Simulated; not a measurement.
Understanding zincblende-structured RaSe from first principles

Method: LDA, scalar-relativistic; no spin polarisation; PAW, 600 eV, Γ-centred 6×6×6 mesh, 0.05 eV Gaussian smearing; PAW files: the program's generated set soft_2.

This is a trial structure: the heavier alkaline earths' oxides and chalcogenides take the rock-salt structure.

The relaxed structure (symmetry read at 0.01 Å). The structure is cubic, space group F-43m (No. 216). Conventional cell: a = 7.336 Å, b = 7.336 Å, c = 7.336 Å, α = 90.00°, β = 90.00°, γ = 90.00°. Around Ra (site symmetry -43m) lie 4 Se at 3.18 Å. Around Se (site symmetry -43m) lie 4 Ra at 3.18 Å. (Shells end 15 % past the nearest neighbour.)

Should it be a metal or an insulator?

Formal charges Ra²⁺, Se²⁻ balance and leave closed shells on every ion, so a band insulator is expected, and the gap is 1.74 eV.

What kind of gap is it?

It is indirect: 1.74 eV, against 2.51 eV for the smallest direct gap. Within 0.6 eV of the edges the projected states are 96 % Se 4p at the top of the valence band and 78 % Ra 7s at the bottom of the conduction band. The lowest excitation takes an electron from Se back to Ra, as in polar semiconductors.

How stiff is it, in energy terms?

B0·V0 = 25.8 GPa × 49.35 Å³ = 7.94 eV/atom sets the scale: near the minimum ΔE ≈ ½ B0 V0 x², with x = V/V0 − 1, and a pressure of 0.26 GPa squeezes the volume by about 1 %. At the ends of the curve: x = −4.0 % predicts 6.3 meV/atom and the run gives 6.8; x = +4.0 % predicts 6.4 meV/atom and the run gives 5.9. Compression costs more and expansion less than the parabola says, since the crystal stiffens as it shrinks; B0′ measures that.

Which Debye temperature follows from the elastic moduli?

K = 26 GPa and G = 2.2 GPa (Hill). With a density of 5.131 g/cm³ (mean mass 152.5 u, 49.35 Å³/atom), K = 25.77 and G = 2.16 GPa from the unrounded constants, v_l = √((K + 4G/3)/ρ) = 2360 m/s and v_t = √(G/ρ) = 650 m/s. The mean [(1/v_l³ + 2/v_t³)/3]^(−1/3) is 740 m/s, and θ_D = (ħ/k_B)(6π²/V)^(1/3) v_m ≈ 60 K, with V the volume an atom.

All results together:

```
Volume                                                : 49.35 Å³/atom
Band gap                                              : 1.74 eV
Smallest direct gap                                   : 2.51 eV
Formation energy from the elements (0 K, uncorrected) : -1.61 eV/atom
Bulk modulus (Birch–Murnaghan)                        : 26 GPa
Pressure derivative B0′                               : 4.1
Shear modulus (Hill)                                  : 2.2 GPa
Young's modulus                                       : 6.3 GPa
Poisson's ratio                                       : 0.46
Elastically stable                                    : barely (least eigenvalue 1.4 GPa), so the shear moduli are uncertain
```

Semilocal functionals underestimate band gaps, commonly by a third or more. For elements this heavy, spin–orbit coupling would shift levels and gaps; it isn't included here.

Wall times with 2 atoms in the input, where recorded: LDA single point (5 runs), 3.3 to 19 s each; LDA elastic-constant run, 60 s. They ran on 4 threads of Arm Neoverse N1. Launch command: `dft run input.yaml --threads 4 --pin off --max-ram 4096MiB --backend cpu --events-out ev --progress --plain --runs-dir out`. The times give a sense of scale, and aren't a controlled comparison. The hosts were shared, so the times are rough. The program was a development build.
